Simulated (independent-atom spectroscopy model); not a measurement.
# CsVTeO₆: photoelectron survey

Material: CsVTeO₆, density 5.133 g/cm³ (from a DFT-relaxed cell). Simulated survey. Each area is atoms × Dirac-Hartree-Slater cross section × dipole angular factor (unpolarised light) × TPP-2M mean free path, with flat transmission and tabulated elemental binding energies, so there are no chemical shifts. The TPP-2M gap parameter is set to 0, which shortens the paths if the solid is an insulator. Listed are full shells bound by more than 14 eV, with kinetic energy above 150 eV and area above 1 % of the strongest (a doublet is listed only if both partners pass the cuts on binding and kinetic energy, and then whole if its stronger partner passes 1 %); Auger lines and the 2s levels of N, O and F are left out, and shallow levels are bands in real solids.

Conditions: photon energy 1486.7 eV, 90° between source and analyser.

Peaks as binding energy (eV) (assignment, relative intensity): 22.7 (Cs 5s, 1.5), 37.2 (V 3p, 7.0), 40.4 (Te 4d5/2, 14.8), 41.9 (Te 4d3/2, 10.3), 66.3 (V 3s, 4.2), 77.5 (Cs 4d5/2, 21.2), 79.8 (Cs 4d3/2, 14.8), 103.3 (Te 4p, 22.3), 161.3 (Cs 4p3/2, 17.9), 169.4 (Te 4s, 6.6), 172.4 (Cs 4p1/2, 8.7), 232.3 (Cs 4s, 7.6), 512.1 (V 2p3/2, 32.6), 519.8 (V 2p1/2, 16.7), 532.0 (O 1s, 100.0), 573.0 (Te 3d5/2, 85.0), 583.4 (Te 3d3/2, 58.3), 626.7 (V 2s, 19.1), 726.6 (Cs 3d5/2, 97.3), 740.5 (Cs 3d3/2, 66.2), 820.8 (Te 3p3/2, 41.7), 870.8 (Te 3p1/2, 18.8), 1003.0 (Cs 3p3/2, 36.8), 1006.0 (Te 3s, 12.4), 1071.0 (Cs 3p1/2, 15.3), 1211.0 (Cs 3s, 9.3).
